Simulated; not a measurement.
Input and command of a plane-wave DFT calculation:

```yaml
crystal:
  lattice:
    - [3.9339790346, 0.0, 0.0]
    - [-1.9669895173, 3.406925782, 0.0]
    - [0.0, 0.0, 4.1519066379]
  atoms:
    - { symbol: Ru, position: [0.0, 0.0, 0.5] }
    - { symbol: Ru, position: [0.3333333333, 0.6666666667, 0.0] }
    - { symbol: Ru, position: [0.6666666667, 0.3333333333, 0.0] }
    - { symbol: Rh, position: [0.0, 0.0, 0.0] }
basis:
  ecutwfc: 420
kpoints:
  mp_grid: { grid: [6, 6, 4] }
hamiltonian:
  xc: pbe
scf:
  occupations: { method: gaussian, width: 0.1 }
  lower_state_search: "off"
output:
  forces: true
  stress: true
  eigenvalues: true
relax:
  adjacent_minimum: "off"
  f_tol: 0.04
  max_steps: 70
  cell: { stress_tol: 0.4 }
```

```bash
dft run input.yaml --threads 1 --pin off --max-ram 2560MiB --backend cpu --events-out ev --progress --plain --runs-dir out
```

Processor: Arm Neoverse V2, 1 thread, on a host shared with other jobs.

Task: Estimate time, memory and problem size.

Result: About 25 s on 1 thread of Arm Neoverse V2, with other jobs on the host, peak memory 0.37 GiB. It solves 39 bands at 21 k points (the mesh reduced by the symmetry that the task leaves, which can be less than the crystal's) with about 1509 plane waves (on the last cell), in 54 SCF iterations over 9 ionic steps.
